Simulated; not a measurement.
A run. Input:

Input:
```yaml
crystal:
  lattice:
    - [-1.6350190879, 1.6350190879, 1.6350190879]
    - [1.6350190879, -1.6350190879, 1.6350190879]
    - [1.6350190879, 1.6350190879, -1.6350190879]
  atoms:
    - { symbol: Nb, position: [0.0, 0.0, 0.0] }
kpoints:
  mp_grid: { grid: [17, 17, 17] }
  band_path:
    path:
      - [[0.0, 0.0, 0.0], [0.5, -0.5, 0.5], [0.0, 0.0, 0.5], [0.0, 0.0, 0.0], [0.25, 0.25, 0.25], [0.5, -0.5, 0.5]]  # Γ-H-N-Γ-P-H
      - [[0.25, 0.25, 0.25], [0.0, 0.0, 0.5]]  # P-N
    npoints: 18
basis: { xc_grid: 2 }
hamiltonian:
  xc: pbesol
  pseudopotentials: { paw: { folder: ./paw }, kind: paw }
scf:
  n_extra_bands: 8
  convergence: { dr2_threshold: 0.0000000001 }
  occupations: { method: gaussian, width: 0.1 }
checkpoint: { write: metal.run }
output:
  forces: true
  stress: true
  eigenvalues: true
  cutoff_correction: 700 eV
  dos:
    e_range: [-15.0, 12.0]
    de: 0.05
    nscf_kmesh: { grid: [27, 27, 27] }
    projected: { site_lists: { cell: [Nb] } }
```

Output (shortened):

```
Pseudopotential: Nb, paw, valence charge 13
Functional definition: PBEsol
Crystal: 1 atoms, lattice volume = 17.484 Å³
Basis set: ecut = 420 eV, 321 PW (Γ), exchange–correlation on 40×40×40 points (8 copies of the dense FFT grid, shifted against one another)
Bands: 15, of which v1, the nominal top of the filled ones, is band 7 counted from 1 (6 counted from 0)
Symmetry: 48 space group operations
Space group: Im-3m (ITA 229), of the structure as read, at distance tolerance 2.6e-5 Å
k-points: 165 of 4913
SCF iter   1: F=—  HF=-4495.978907 eV  |F-HF|=—  |Δ(HF+E_count)|=         —  Δρ=8.05e-2  dr2=1.23e0  ethr=3.10e-3  ⟨swp⟩=5.0  Hψ=12748  notcnv=0  defer=15
preconditioner: auto → none
SCF iter   2: F=—  HF=-4495.497728 eV  |F-HF|=—  |Δ(HF+E_count)|=   4.81e-1  Δρ=2.57e-2  dr2=5.01e-2  ethr=3.10e-3  ⟨swp⟩=2.9  Hψ=5816  notcnv=0  defer=414
SCF iter   3: F=—  HF=-4495.487926 eV  |F-HF|=—  |Δ(HF+E_count)|=   9.80e-3  Δρ=9.49e-3  dr2=5.64e-3  ethr=3.85e-4  ⟨swp⟩=1.1  Hψ=2083  notcnv=0  defer=414
SCF iter   4: F=—  HF=-4495.487240 eV  |F-HF|=—  |Δ(HF+E_count)|=   6.87e-4  Δρ=3.48e-4  dr2=5.63e-6  ethr=4.34e-5  ⟨swp⟩=1.3  Hψ=2264  notcnv=0  defer=414
SCF iter   5: F=—  HF=-4495.487257 eV  |F-HF|=—  |Δ(HF+E_count)|=   1.75e-5  Δρ=7.16e-5  dr2=2.50e-7  ethr=4.33e-8  ⟨swp⟩=2.2  Hψ=3105  notcnv=0  defer=414
SCF iter   6: F=—  HF=-4495.487257 eV  |F-HF|=—  |Δ(HF+E_count)|=   4.67e-8  Δρ=8.59e-6  dr2=4.03e-9  ethr=1.93e-9  ⟨swp⟩=2.2  Hψ=2671  notcnv=0  defer=414
SCF iter   7: F=-4495.487257 eV  HF=-4495.487257 eV  |F-HF|=1.82e-12  |Δ(HF+E_count)|=   1.88e-9  Δρ=2.43e-7  dr2=2.36e-12  ethr=1.00e-12  ⟨swp⟩=9.0  Hψ=10583  notcnv=0
SCF 1 converged in 7 iterations: F = -4495.487257 eV  dr2 = 2.36e-12
NSCF: frozen V_eff on 110 k-points
NSCF: frozen V_eff on 560 k-points
SCF converged after 7 iterations
Free energy (F): -4495.487257 eV
Harris-Foulkes:  -4495.487257 eV  (|F-HF|=1.82e-12)
Internal energy: -4495.480182 eV  (E = F + TS)
E sigma→0 (E₀):  -4495.483719 eV
Entropy (-TS):   -0.007075 eV (-7.075 meV/atom)
Estimated correction to a cutoff of 700 eV: -0.000316 eV
Fermi energy:    18.272275 eV
--- Per-component energies (eV) ---
  E_band       = -60.116638
  E_kinetic    = 374.485985
  E_local      = -630.758902  (includes V_loc(G=0)·N_el)
  E_nonlocal   = 96.864555
  E_hartree    = 209.597942
  E_xc         = -165.125235
  E_vxc        = -200.747804  (∫ρ·V_xc dr)
  E_paw        = -3026.586933  (= ΣΔE_a)
  E_vpaw       = -119.156400  (= ΣTr[D̂ρ^β])
  E_aug_tail   = 0.000040  (compensation charges beyond the density's cutoff)
  E_ewald      = -1354.146344
  E_core_change = 0.188710  (= ΣΔE_core)
  E_smearing   = -0.007075  (= −TS)
  E_closure    = 0.000000  (closes the sum)
  Σ components = -4495.487257   (vs F -4495.487257, Δ=0.00e0)
  [band-id]    e_kinetic+e_local+e_nonlocal+2·e_hartree+e_vxc+e_vpaw+e_augmentation_tail = -60.116642   (vs E_band -60.116638, Δ=-3.59e-6)
--- Forces (eV/Å), atoms counted from 1 ---
  atom   1  Nb     0.00000000     0.00000000     0.00000000
  max |Σ_I F_I| component: 0.0 eV/Å
--- Stress (GPa, compression-positive) ---
       -0.002022       0.000000       0.000000
        0.000000      -0.002022       0.000000
        0.000000       0.000000      -0.002022
  P = ⅓ Tr σ = -0.0020 GPa (-0.020 kbar)
--- Band table (eV; the first three rows and the last of 165) ---
  k-point 0: bands = ["-35.9297", "-11.1897", "-11.1897", "-11.1897", "12.2883", "18.6310", "18.6310", "18.6310", "21.6403", "21.6403", "32.4766", "32.4766", "32.4766", "43.7856", "43.7856"]
  k-point 1: bands = ["-35.9205", "-11.2448", "-11.2063", "-11.1902", "12.4368", "18.5379", "18.6095", "18.7741", "21.4934", "21.6400", "32.6016", "32.7311", "32.8277", "42.4810", "43.2897"]
  k-point 2: bands = ["-35.8939", "-11.4008", "-11.2536", "-11.1917", "12.8587", "18.2835", "18.5159", "19.1972", "21.1955", "21.6478", "32.9055", "33.4685", "33.6992", "40.7066", "42.1846"]
  k-point 164: bands = ["-35.4577", "-12.2143", "-12.2040", "-12.2040", "14.4008", "14.4274", "23.8192", "23.8192", "24.0512", "27.3825", "27.9576", "27.9576", "37.5819", "39.4003", "39.4941"]
```

Cost: around 7 core-seconds (rough) on shared cores.

Symmetry was held in the PBEsol relaxation. No spin polarisation was allowed. Spin–orbit coupling is left out wherever it is not named.

Potentials: the earlier of the program's two PAW sets. The files were generated under PBE; for other functionals the program regenerates the frozen cores, and for LDA and PBEsol the local potential too.

The program is a plane-wave DFT code.
